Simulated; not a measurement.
Here is the system:

Rb$_{2}$NiF$_{4}$:
```yaml
crystal:
  lattice:
    - [2.90765, -6.90912, 0.00000]
    - [2.90765, 6.90912, 0.00000]
    - [0.00000, 0.00000, 5.81532]
  atoms:
    - { symbol: Rb, position: [0.64614, 0.35386, 0.00000] }
    - { symbol: Rb, position: [0.35386, 0.64614, 0.00000] }
    - { symbol: Ni, position: [0.00000, 0.00000, 0.00000] }
    - { symbol: F, position: [0.75000, 0.75000, 0.75000] }
    - { symbol: F, position: [0.25000, 0.25000, 0.75000] }
    - { symbol: F, position: [0.85505, 0.14495, 0.00000] }
    - { symbol: F, position: [0.14495, 0.85505, 0.00000] }
    - { symbol: Rb, position: [0.14614, 0.85386, 0.50000] }
    - { symbol: Rb, position: [0.85386, 0.14614, 0.50000] }
    - { symbol: Ni, position: [0.50000, 0.50000, 0.50000] }
    - { symbol: F, position: [0.25000, 0.25000, 0.25000] }
    - { symbol: F, position: [0.75000, 0.75000, 0.25000] }
    - { symbol: F, position: [0.35505, 0.64495, 0.50000] }
    - { symbol: F, position: [0.64495, 0.35505, 0.50000] }
```
The run is spin-polarised; directions of the spins, atom by atom: 0 0 ↑ 0 0 0 0 0 0 ↓ 0 0 0 0.

This is the HSE06-relaxed structure. Tensor components refer to the Cartesian frame of this cell.

**Question.** All from the unnamed program at the HSE06 level (PAW), unless another level is named. Predict the band gap.

**Answer.** 6.22 eV (indirect).

**Question.** What about the smallest direct gap among the points of the standard path and the band-edge points?

**Answer.** 6.27 eV.

Space group I4/mmm. The workflow started from a Materials Project entry (that database holds measured and hypothetical structures alike); the Crystallography Open Database copy checked does not list it. Its standing as an ambient phase is unchecked. The HSE06 relaxation kept the symmetry of its start, as lowered by the spin order; its stability against distortions is not shown here. The final state is antiferromagnetic, the only order run, not a proven ground state. Other orbital occupations within this spin state were not tried. The hybrid was solved on a coarse mesh, the path and, where they were found, the r²SCAN edge points; its band edges are the extreme levels among these. Spin–orbit coupling is left out wherever it is not named.

Potentials: the later of the program's two PAW sets.
